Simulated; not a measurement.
Input and command of a plane-wave DFT calculation:

```yaml
crystal:
  lattice:
    - [5.8593747295, 0.0, 0.0]
    - [-2.9296873648, 5.074367366, 0.0]
    - [0.0, 0.0, 5.4115023624]
  atoms:
    - { symbol: Ti, position: [0.4567123267, 0.0, 0.3333333333] }
    - { symbol: Ti, position: [0.0, 0.4567123267, 0.6666666667] }
    - { symbol: Ti, position: [0.5432876733, 0.5432876733, 0.0] }
    - { symbol: O, position: [0.4147886282, 0.2864401718, 0.2258761212] }
    - { symbol: O, position: [0.7135598282, 0.1283484564, 0.5592094546] }
    - { symbol: O, position: [0.8716515436, 0.5852113718, 0.8925427879] }
    - { symbol: O, position: [0.2864401718, 0.4147886282, 0.7741238788] }
    - { symbol: O, position: [0.1283484564, 0.7135598282, 0.4407905454] }
    - { symbol: O, position: [0.5852113718, 0.8716515436, 0.1074572121] }
basis:
  ecutwfc: 420
kpoints:
  mp_grid: { grid: [6, 6, 4] }
hamiltonian:
  xc: lda
scf:
  occupations: { method: gaussian, width: 0.05 }
output:
  forces: true
  stress: true
  eigenvalues: true
```

```bash
dft run input.yaml --threads 2 --pin off --max-ram 5120MiB --backend cpu --events-out ev --progress --plain --runs-dir out
```

Processor: AMD EPYC 9R45 96-Core Processor (Zen 5), 2 threads, on a host shared with other jobs.

Estimate time, memory and problem size.

About 3 s on 2 threads of AMD EPYC 9R45 96-Core Processor (Zen 5), with other jobs on the host, peak memory 0.46 GiB. It solves 45 bands at 24 k points (the mesh reduced by the symmetry that the task leaves, which can be less than the crystal's) with about 3163 plane waves, in 8 SCF iterations.
